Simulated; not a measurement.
Input file for the unnamed code:

Unnamed-code input:
```yaml
crystal:
  lattice:
    - [0.0, 2.0413619757, 2.0413619757]
    - [2.0413619757, 0.0, 2.0413619757]
    - [2.0413619757, 2.0413619757, 0.0]
  atoms:
    - { symbol: Au, position: [0.0, 0.0, 0.0] }
kpoints:
  mp_grid: { grid: [17, 17, 17] }
basis: { xc_grid: 2 }
hamiltonian:
  xc: pbesol
  pseudopotentials: { paw: { folder: ./paw }, kind: paw }
scf:
  occupations: { method: gaussian, width: 0.1 }
relax:
  f_tol: 0.01
  max_steps: 60
  cell: { stress_tol: 0.015 }
output: { eigenvalues: true }
```

Output (shortened):

```
Relaxation: its limit of steps is 60 (relax.max_steps)
Pseudopotentials: kind: paw
Pseudopotential: Au, paw, valence charge 19
Functional definition: PBEsol
Crystal: 1 atoms, lattice volume = 17.013 Å³
Basis set: ecut = 420 eV, 331 PW (Γ), exchange–correlation on 40×40×40 points (8 copies of the dense FFT grid, shifted against one another)
Bands: 14, of which v1, the nominal top of the filled ones, is band 10 counted from 1 (9 counted from 0)
Symmetry: 48 space group operations
Space group: Fm-3m (ITA 225), of the structure as read, at distance tolerance 2.6e-5 Å
k-points: 165 of 4913
PAW frozen core: Au, regenerated for the run's functional, and the local potential with it
Initial density: superposition of atomic densities (chi_scale 0.1, normalization cell)
Initial wavefunctions: pseudopotential atomic-orbital guess
Eigensolver: davidson
Functional: x = pbesol(κ = 0.804, μ = 0.12345679012345678), c = pbesol(β = 0.046)
SCF iter   1: F=—  HF=-13009.166811 eV  |F-HF|=—  |Δ(HF+E_count)|=         —  Δρ=7.51e-2  dr2=1.06e0  ethr=3.10e-3  ⟨swp⟩=4.1  Hψ=11050  notcnv=0
all-band conjugate gradients solve this SCF's bands
preconditioner: auto → none
SCF iter   2: F=—  HF=-13008.902632 eV  |F-HF|=—  |Δ(HF+E_count)|=   2.64e-1  Δρ=3.38e-2  dr2=2.08e-1  ethr=3.10e-3  ⟨swp⟩=2.0  Hψ=4295  notcnv=0  defer=57
SCF iter   3: F=—  HF=-13008.840164 eV  |F-HF|=—  |Δ(HF+E_count)|=   6.25e-2  Δρ=5.16e-3  dr2=1.82e-3  ethr=1.09e-3  ⟨swp⟩=2.0  Hψ=3692  notcnv=0  defer=57
SCF iter   4: F=—  HF=-13008.841610 eV  |F-HF|=—  |Δ(HF+E_count)|=   1.45e-3  Δρ=5.22e-4  dr2=3.19e-5  ethr=9.59e-6  ⟨swp⟩=2.1  Hψ=3919  notcnv=0  defer=57
SCF iter   5: F=—  HF=-13008.841610 eV  |F-HF|=—  |Δ(HF+E_count)|=   1.19e-7  Δρ=3.65e-5  dr2=1.11e-7  ethr=1.68e-7  ⟨swp⟩=2.8  Hψ=3898  notcnv=0  defer=57
SCF iter   6: F=-13008.841610 eV  HF=-13008.841610 eV  |F-HF|=1.20e-8  |Δ(HF+E_count)|=   2.49e-8  Δρ=1.00e-5  dr2=1.58e-8  ethr=5.26e-10  ⟨swp⟩=6.3  Hψ=9986  notcnv=0
SCF 1 converged in 6 iterations: F = -13008.841610 eV  dr2 = 1.58e-8
relax step   1: F+E_penalty+E_count = -13008.84161031 eV  Δ(F+E_penalty+E_count) = +0.000e0 eV  max|allowed force component| = 0.000e0 eV/Å  Δτ_max = 0.0000 Å  P = -0.137 GPa  Ω = 17.013 Å³  (6 SCF iters, dr2 threshold 1.00e-7 eV, accepted)
density extrapolation: transplant  |δρ|_rms = 3.846e-2 e/Å³  SAD shift = 3.576e-3 e/Å³
Crystal: 1 atoms, lattice volume = 16.975 Å³
Initial density: handed on by an earlier stage of this run
Initial wavefunctions: those handed on with the density
iter 1 solved again at ethr=1.69e-8 eV; its pass at ethr=3.10e-3 eV (dr2=3.21e-6 eV) is discarded
SCF iter   1: F=—  HF=-13008.841610 eV  |F-HF|=—  |Δ(HF+E_count)|=         —  Δρ=1.72e-4  dr2=5.24e-6  ethr=1.69e-8  ⟨swp⟩=2.1  Hψ=14476  notcnv=0
preconditioner: auto → none
SCF iter   2: F=—  HF=-13008.841608 eV  |F-HF|=—  |Δ(HF+E_count)|=   1.71e-6  Δρ=7.27e-5  dr2=3.80e-7  ethr=1.69e-8  ⟨swp⟩=2.0  Hψ=3215  notcnv=0
SCF iter   3: F=—  HF=-13008.841608 eV  |F-HF|=—  |Δ(HF+E_count)|=   1.26e-7  Δρ=2.83e-5  dr2=6.41e-8  ethr=2.48e-10  ⟨swp⟩=5.0  Hψ=9958  notcnv=0
SCF iter   4: F=-13008.841608 eV  HF=-13008.841608 eV  |F-HF|=4.00e-10  |Δ(HF+E_count)|=   1.09e-8  Δρ=6.61e-6  dr2=3.15e-9  ethr=2.48e-10  ⟨swp⟩=3.1  Hψ=6382  notcnv=0
SCF 2 converged in 4 iterations: F = -13008.841608 eV  dr2 = 3.15e-9
relax step   2: F+E_penalty+E_count = -13008.84160793 eV  Δ(F+E_penalty+E_count) = +2.377e-6 eV  max|allowed force component| = 0.000e0 eV/Å  Δτ_max = 0.0000 Å  P = +0.253 GPa  Ω = 16.975 Å³  energy of the carried Pulay correction = +1.134e-5 eV  (4 SCF iters, dr2 threshold 4.70e-8 eV, rejected (line search))
density extrapolation: transplant  |δρ|_rms = 3.856e-2 e/Å³  SAD shift = 2.320e-3 e/Å³
Crystal: 1 atoms, lattice volume = 17.000 Å³
iter 1 solved again at ethr=5.69e-9 eV; its pass at ethr=3.10e-3 eV (dr2=1.08e-6 eV) is discarded
SCF iter   1: F=—  HF=-13008.841621 eV  |F-HF|=—  |Δ(HF+E_count)|=         —  Δρ=1.03e-4  dr2=1.89e-6  ethr=5.69e-9  ⟨swp⟩=2.2  Hψ=14488  notcnv=0
preconditioner: auto → none
SCF iter   2: F=—  HF=-13008.841620 eV  |F-HF|=—  |Δ(HF+E_count)|=   8.33e-7  Δρ=4.34e-5  dr2=1.38e-7  ethr=5.69e-9  ⟨swp⟩=2.0  Hψ=3219  notcnv=0
SCF iter   3: F=—  HF=-13008.841620 eV  |F-HF|=—  |Δ(HF+E_count)|=   4.66e-8  Δρ=1.68e-5  dr2=2.26e-8  ethr=7.25e-10  ⟨swp⟩=2.6  Hψ=3805  notcnv=0
SCF iter   4: F=—  HF=-13008.841620 eV  |F-HF|=—  |Δ(HF+E_count)|=   4.46e-9  Δρ=3.64e-6  dr2=9.61e-10  ethr=1.19e-10  ⟨swp⟩=1.0  Hψ=2310  notcnv=0
SCF iter   5: F=—  HF=-13008.841620 eV  |F-HF|=—  |Δ(HF+E_count)|=  4.37e-11  Δρ=3.92e-7  dr2=9.64e-12  ethr=5.06e-12  ⟨swp⟩=2.0  Hψ=3140  notcnv=0
SCF iter   6: F=-13008.841620 eV  HF=-13008.841620 eV  |F-HF|=5.46e-12  |Δ(HF+E_count)|=  7.28e-12  Δρ=2.13e-8  dr2=3.02e-14  ethr=1.00e-12  ⟨swp⟩=4.1  Hψ=7654  notcnv=0
SCF 3 converged in 6 iterations: F = -13008.841620 eV  dr2 = 3.02e-14
relax step   3: F+E_penalty+E_count = -13008.84162010 eV  Δ(F+E_penalty+E_count) = -9.791e-6 eV  max|allowed force component| = 0.000e0 eV/Å  Δτ_max = 0.0000 Å  P = -0.001 GPa  Ω = 17.000 Å³  energy of the carried Pulay correction = +3.985e-6 eV  (6 SCF iters, accepted)
Crystal: 1 atoms, lattice volume = 17.000 Å³
Initial wavefunctions: pseudopotential atomic-orbital guess (no wavefunctions were taken with the density)
iter 1 solved again at ethr=1.51e-9 eV; its pass at ethr=3.10e-3 eV (dr2=2.87e-7 eV) is discarded
SCF iter   1: F=—  HF=-13008.841615 eV  |F-HF|=—  |Δ(HF+E_count)|=         —  Δρ=2.10e-6  dr2=1.29e-10  ethr=1.51e-9  ⟨swp⟩=4.2  Hψ=19081  notcnv=0
preconditioner: auto → none
SCF iter   2: F=—  HF=-13008.841615 eV  |F-HF|=—  |Δ(HF+E_count)|=   2.52e-7  Δρ=1.00e-6  dr2=3.11e-11  ethr=6.78e-13 (applied; sched 1.00e-12)  ⟨swp⟩=2.0  Hψ=3888  notcnv=0
SCF iter   3: F=—  HF=-13008.841615 eV  |F-HF|=—  |Δ(HF+E_count)|=  1.64e-11  Δρ=3.20e-7  dr2=7.94e-12  ethr=1.64e-13 (applied; sched 1.00e-12)  ⟨swp⟩=2.1  Hψ=3078  notcnv=0
SCF iter   4: F=-13008.841615 eV  HF=-13008.841615 eV  |F-HF|=3.64e-12  |Δ(HF+E_count)|=  3.64e-12  Δρ=5.52e-8  dr2=1.71e-13  ethr=1.00e-12  ⟨swp⟩=3.2  Hψ=9508  notcnv=0
SCF 4 converged in 4 iterations: F = -13008.841615 eV  dr2 = 1.71e-13
relax step   4: F+E_penalty+E_count = -13008.84161519 eV  Δ(F+E_penalty+E_count) = +4.905e-6 eV  max|allowed force component| = 0.000e0 eV/Å  Δτ_max = 0.0000 Å  P =  0.000 GPa  Ω = 17.000 Å³  stress off target by 4.20e-4 GPa  SCF on the basis re-selected at this cell (its energy is not comparable with the rows above)  (4 SCF iters)
basis re-selected at this cell: Δ(F+E_penalty+E_count) = +4.905e-6 eV, ΔP = +0.000 GPa vs the last step
SCF converged after 4 iterations
Stability not checked (too_few_readings)
Free energy (F): -13008.841615 eV
Harris-Foulkes:  -13008.841615 eV  (|F-HF|=3.64e-12)
Internal energy: -13008.839533 eV  (E = F + TS)
E sigma→0 (E₀):  -13008.840574 eV
Entropy (-TS):   -0.002082 eV (-2.082 meV/atom)
Fermi energy:    20.569853 eV
--- Per-component energies (eV) ---
  E_band       = -210.844804
  E_kinetic    = 577.759733
  E_local      = -1697.903076  (includes V_loc(G=0)·N_el)
  E_nonlocal   = 101.521487
  E_hartree    = 733.447312
  E_xc         = -214.036709
  E_vxc        = -260.964393  (∫ρ·V_xc dr)
  E_paw        = -9590.363632  (= ΣΔE_a)
  E_vpaw       = -398.154833  (= ΣTr[D̂ρ^β])
  E_aug_tail   = 0.001670  (compensation charges beyond the density's cutoff)
  E_ewald      = -2919.575845
  E_core_change = 0.309527  (= ΣΔE_core)
  E_smearing   = -0.002082  (= −TS)
  E_closure    = 0.000000  (closes the sum)
  Σ components = -13008.841615   (vs F -13008.841615, Δ=0.00e0)
  [band-id]    e_kinetic+e_local+e_nonlocal+2·e_hartree+e_vxc+e_vpaw+e_augmentation_tail = -210.844788   (vs E_band -210.844804, Δ=1.56e-5)
--- Forces (eV/Å), atoms counted from 1 ---
  atom   1  Au     0.00000000     0.00000000     0.00000000
  max |Σ_I F_I| component: 0.0 eV/Å
--- Stress (GPa, compression-positive) ---
       -0.000420       0.000000       0.000000
        0.000000      -0.000420       0.000000
        0.000000       0.000000      -0.000420
  P = ⅓ Tr σ = -0.0004 GPa (-0.004 kbar)
  The stress holds the Pulay correction. Without it, at fixed plane waves, as pw.x and ABINIT print it: P = -0.0480 GPa
  The stress includes an estimate of the error left by incomplete SCF convergence (largest component  0.0000 GPa; it does not cover the PAW one-centre terms).
--- Band table (eV; the first three rows and the last of 165) ---
  k-point 0: bands = ["-85.1437", "-36.3538", "-36.3538", "-36.3538", "10.4796", "15.7484", "15.7484", "15.7484", "17.2903", "17.2903", "34.8691", "38.8731", "38.8731", "38.8731"]
  k-point 1: bands = ["-85.1433", "-36.3614", "-36.3550", "-36.3550", "10.6012", "15.7078", "15.7908", "15.7908", "17.2709", "17.2709", "35.0131", "38.0915", "39.0181", "39.0181"]
  k-point 2: bands = ["-85.1422", "-36.3831", "-36.3583", "-36.3583", "10.9551", "15.6071", "15.8992", "15.8992", "17.2337", "17.2337", "35.3203", "36.5220", "39.4256", "39.4256"]
  k-point 164: bands = ["-85.1279", "-36.5092", "-36.4958", "-36.4387", "14.4607", "15.0900", "15.4212", "17.1596", "18.7867", "24.7481", "26.6024", "27.1485", "30.0714", "42.6036"]
  band table: 14 of 14 bands, residual norms ≤ 1.0e-3 eV
--- Relaxed structure (3 steps of the walk, 2 accepted, 1 SCFs on fresh bases) ---
  F+E_penalty+E_count = -13008.84161519 eV   max|allowed force component| = 0.000e0 eV/Å   (the final SCF, on the basis selected at the relaxed cell)
to start a new deck from the relaxed geometry:
  cell:  # Å, volume = 16.9999 Å³
    - [0.0, 2.0408238639959255, 2.0408238639959255]
    - [2.0408238639959255, 0.0, 2.0408238639959255]
    - [2.0408238639959255, 2.0408238639959255, 0.0]
  atoms:
    - { symbol: Au, position: [0.0, 0.0, 0.0] }
```

Cost: around 10 core-seconds (rough) on shared cores.

Symmetry was held in the PBEsol relaxation. Scalar-relativistic: spin–orbit coupling is off unless named, which matters more the heavier the elements.

Potentials: the earlier of the program's two PAW sets. The files were generated under PBE; for other functionals the program regenerates the frozen cores, and for LDA and PBEsol the local potential too.

The unnamed code is a plane-wave DFT program.
